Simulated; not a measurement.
Zr(TiGa2)2 (space group I4/mmm)

```yaml
crystal:
  lattice:
    - [-3.21459, 3.21459, 2.65943]
    - [3.21459, -3.21459, 2.65943]
    - [3.21459, 3.21459, -2.65943]
  atoms:
    - { symbol: Zr, position: [0.00000, 0.00000, 0.00000] }
    - { symbol: Ti, position: [0.75000, 0.25000, 0.50000] }
    - { symbol: Ti, position: [0.25000, 0.75000, 0.50000] }
    - { symbol: Ga, position: [0.30434, 0.30434, 0.60868] }
    - { symbol: Ga, position: [0.69566, 0.69566, 0.39132] }
    - { symbol: Ga, position: [0.30434, 0.69566, 0.00000] }
    - { symbol: Ga, position: [0.69566, 0.30434, 0.00000] }
```

The slice is a (-1 -1 2) plane (indices of the conventional cell) through the point (0.696, 0.304, 0.000) (fractional), spanned by u = [111] and v = [1 -1 0] in vectors of this cell: u (5.27 Å) and v (9.09 Å, at 90° to u). It covers one period; positions are fractions (u, v).

Computed with LDA (plane waves to 420 eV, PAW, scalar-relativistic). k mesh 11×11×11. These are valence fields of a PAW run, semicore shells included where kept as valence: close to a nucleus they are smooth pseudo fields. This structure of Zr(TiGa2)2 comes from the Materials Project and wasn't matched to a measured cell, so whether it has been observed is unchecked. Zr(TiGa2)2 is run without spin polarisation. Zr(TiGa2)2 was relaxed with its symmetry unable to fall.

Problem. Predict the map of the electron localisation function (ELF) on the slice.

Solution. 
| v \ u | 0.00 | 0.08 | 0.17 | 0.25 | 0.33 | 0.42 | 0.50 | 0.58 | 0.67 | 0.75 | 0.83 | 0.92 |
|---|---|---|---|---|---|---|---|---|---|---|---|---|
| 0.90 | 0.26 | 0.29 | 0.47 | 0.48 | 0.42 | 0.31 | 0.22 | 0.31 | 0.42 | 0.48 | 0.47 | 0.29 |
| 0.80 | 0.22 | 0.28 | 0.28 | 0.27 | 0.27 | 0.31 | 0.41 | 0.31 | 0.27 | 0.27 | 0.28 | 0.28 |
| 0.70 | 0.25 | 0.28 | 0.45 | 0.51 | 0.41 | 0.25 | 0.17 | 0.25 | 0.41 | 0.51 | 0.45 | 0.28 |
| 0.60 | x | x | 0.33 | 0.33 | 0.15 | 0.65 | x | 0.65 | 0.15 | 0.33 | 0.33 | x |
| 0.50 | 0.36 | 0.40 | 0.52 | 0.30 | 0.14 | 0.62 | x | 0.62 | 0.14 | 0.30 | 0.52 | 0.40 |
| 0.40 | 0.58 | 0.40 | 0.15 | 0.26 | 0.36 | 0.27 | 0.22 | 0.27 | 0.36 | 0.26 | 0.15 | 0.40 |
| 0.30 | x | x | 0.58 | 0.13 | 0.37 | 0.42 | 0.41 | 0.42 | 0.37 | 0.13 | 0.58 | x |
| 0.20 | 0.42 | 0.28 | 0.15 | 0.29 | 0.34 | 0.22 | 0.17 | 0.22 | 0.34 | 0.29 | 0.15 | 0.28 |
| 0.10 | 0.35 | 0.37 | 0.50 | 0.28 | 0.16 | 0.65 | x | 0.65 | 0.16 | 0.28 | 0.50 | 0.37 |
| 0.00 | x | x | 0.32 | 0.35 | 0.13 | 0.62 | x | 0.62 | 0.13 | 0.35 | 0.32 | x |

Values: electron localisation function (ELF). Points within 0.5 Å of a nucleus are blanked (x), as the pseudised field means little there.
